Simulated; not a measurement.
**Two inputs for ZnS with indium replacing Zn**

Cell: a supercell of ZnS (space group P6_3mc) built from a structure deposited in the COD (the entry's cell lengths or inner coordinates differ somewhat from later room-temperature determinations), with all atoms left at the host's positions.

```cif
data_Zn23InS24
_symmetry_space_group_name_H-M 'P3m1'
_symmetry_Int_Tables_number 156
_cell_length_a 7.6240
_cell_length_b 7.6240
_cell_length_c 18.6900
_cell_angle_alpha 90.000
_cell_angle_beta 90.000
_cell_angle_gamma 120.000
loop_
_atom_site_label
_atom_site_type_symbol
_atom_site_symmetry_multiplicity
_atom_site_Wyckoff_symbol
_atom_site_fract_x
_atom_site_fract_y
_atom_site_fract_z
Zn1 Zn 3 d 0.8333 0.6667 0.0000
Zn3 Zn 1 b 0.3333 0.6667 0.0000
Zn5 Zn 3 d 0.8333 0.6667 0.5000
Zn7 Zn 1 b 0.3333 0.6667 0.5000
In In 1 a 0.0000 0.0000 0.1667
Zn10 Zn 3 d 0.0000 0.5000 0.1667
Zn13 Zn 3 d 0.1667 0.8333 0.6667
Zn16 Zn 1 c 0.6667 0.3333 0.6667
Zn17 Zn 3 d 0.1667 0.8333 0.3333
Zn20 Zn 1 c 0.6667 0.3333 0.3333
Zn21 Zn 1 a 0.0000 0.0000 0.8333
Zn22 Zn 3 d 0.0000 0.5000 0.8333
S25 S 3 d 0.8333 0.6667 0.1250
S27 S 1 b 0.3333 0.6667 0.1250
S29 S 3 d 0.8333 0.6667 0.6250
S31 S 1 b 0.3333 0.6667 0.6250
S33 S 1 a 0.0000 0.0000 0.2917
S34 S 3 d 0.0000 0.5000 0.2917
S37 S 3 d 0.1667 0.8333 0.7917
S40 S 1 c 0.6667 0.3333 0.7917
S41 S 3 d 0.1667 0.8333 0.4583
S44 S 1 c 0.6667 0.3333 0.4583
S45 S 1 a 0.0000 0.0000 0.9583
S46 S 3 d 0.0000 0.5000 0.9583
```

One atom of each set is listed.

Reference run. Computed with an electronic-structure code: DFT, PBE, plane waves and PAW, scalar-relativistic, 420 eV cutoff, Γ-centred 3×3×1 k-points, Fermi–Dirac smearing 0.01 eV, cell charge +1.

(1) The input is changed as follows: `basis.xc_grid`: not typed → 1; `scf.mixing.preconditioner`: not typed → kerker. What happens to V_zz (10²¹ V/m²) and η?

## Answers

(1) 

```tsv
site	V_zz reference	η reference	V_zz changed	η changed
Zn3	0.69	0.00	0.68	0.00
Zn5	-0.51	0.25	-0.51	0.25
In	-0.81	0.00	-0.81	0.00
Zn10	-1.39	0.47	-1.39	0.47
Zn17	1.37	0.86	1.37	0.86
S25	3.80	0.34	3.80	0.34
S27	-1.48	0.00	-1.48	0.00
S33	3.95	0.00	3.95	0.00
S34	-0.79	0.56	-0.79	0.56
S37	0.059	0.36	0.059	0.37
S41	1.43	0.09	1.43	0.09
S44	0.89	0.00	0.89	0.00
```

No V_zz moves by more than 0.01. The table leaves out 12 of the 24 sites, with |V_zz| up to 1.75; their tensors move by 0.01 at most along any direction. The statements above cover all sites. SCF iterations: 10 and 18.

On the reference run: The defect repeats with the cell of 48 atoms, so it feels its images: sites between two images don't show the values beside a lone defect, and zeros or small values of η there can come from the images' arrangement. S and Zn carry a gradient in the pure host already, so the values there aren't the defect's effect alone. A uniform background compensates the cell's charge. Without spin–orbit coupling (the program notes it for In) the gradients can shift by some per cent, and by up to a factor of two, as the program warns. The neighbours have not yet relaxed around the defect (largest force 1.7 eV/Å), so a real crystal will differ.

Cost: of two timed runs behind this (inputs of 48 atoms), the shorter needed 2.3 min of wall time and the longer 3 min, on one thread of Intel Xeon Platinum 8259CL (Skylake/Cascade Lake). Launch command: `dft run input.yaml --threads 1 --pin off --max-ram 3072MiB --backend cpu --events-out ev --progress --plain --runs-dir out`. The machines were shared with other jobs. The program was a development build.
